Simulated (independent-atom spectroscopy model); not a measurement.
Model calculation of the refractive index n = 1 − δ + i β from Henke atomic scattering factors, independent atoms; the tables cover 30 eV to 30 keV.

The intended calculation: HfN, density 13.8 g/cm³, photon energy 4510.8 eV.

Question: This was typed. What does the program do?

```yaml
formula: HfN
density: 13.8   # g/cm3
photon_energy: 12   # eV
```

Answer: It refuses the input: photon energy outside the tables. The typed 12 eV is below 30 eV. The sound input gives δ = 1.099e-04 and β = 1.863e-05.
